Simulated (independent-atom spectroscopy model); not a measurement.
## Photoelectron survey of Y₃Sb₄Au₃

Material: Y₃Sb₄Au₃, density 9.199 g/cm³ (from a DFT-relaxed cell). Simulated survey. Each area is atoms × Dirac-Hartree-Slater cross section × dipole angular factor (unpolarised light) × TPP-2M mean free path, with flat transmission and tabulated elemental binding energies, so there are no chemical shifts. The TPP-2M gap parameter is set to 0, which shortens the paths if the solid is an insulator. Listed are full shells bound by more than 14 eV, with kinetic energy above 150 eV and area above 1 % of the strongest (a doublet is listed only if both partners pass the cuts on binding and kinetic energy, and then whole if its stronger partner passes 1 %); Auger lines and the 2s levels of N, O and F are left out, and shallow levels are bands in real solids.

Input settings:

```yaml
task: "xps"
elements: ["Y", "Sb", "Au"]
counts: [3, 4, 3]
density: 9.199   # g/cm^3
photon_energy: 1486.7   # eV
source_analyser_angle: 90   # deg
valence_electrons: 62
tpp_gap_parameter: 0.0   # eV
```

Conditions: photon energy 1486.7 eV, 90° between source and analyser.

```tsv
binding energy (eV)	assignment	relative intensity
23.1	Y 4p3/2	4.2
24.4	Y 4p1/2	2.2
32.1	Sb 4d5/2	16.0
33.3	Sb 4d3/2	11.2
43.8	Y 4s	2.4
57.2	Au 5p3/2	7.4
74.2	Au 5p1/2	3.1
83.9	Au 4f7/2	57.2
87.6	Au 4f5/2	44.9
95.6	Sb 4p	25.9
107.2	Au 5s	3.3
153.2	Sb 4s	7.8
155.8	Y 3d5/2	20.7
157.7	Y 3d3/2	14.3
298.8	Y 3p3/2	28.2
310.6	Y 3p1/2	14.3
335.1	Au 4d5/2	63.3
353.2	Au 4d3/2	42.0
392.0	Y 3s	11.9
528.2	Sb 3d5/2	100.0
537.5	Sb 3d3/2	68.7
546.3	Au 4p3/2	28.5
642.7	Au 4p1/2	9.6
762.1	Au 4s	8.4
766.4	Sb 3p3/2	53.3
812.7	Sb 3p1/2	24.5
940.0	Sb 3s	16.4
```

**Question.** How do the shares of the listed intensity compare with the atomic fractions?

**Answer.** Sb: 46.9 % of the intensity, 40.0 % of the atoms; Au: 38.8 % of the intensity, 30.0 % of the atoms; Y: 14.2 % of the intensity, 30.0 % of the atoms. Subshell cross sections and mean free paths differ from peak to peak.
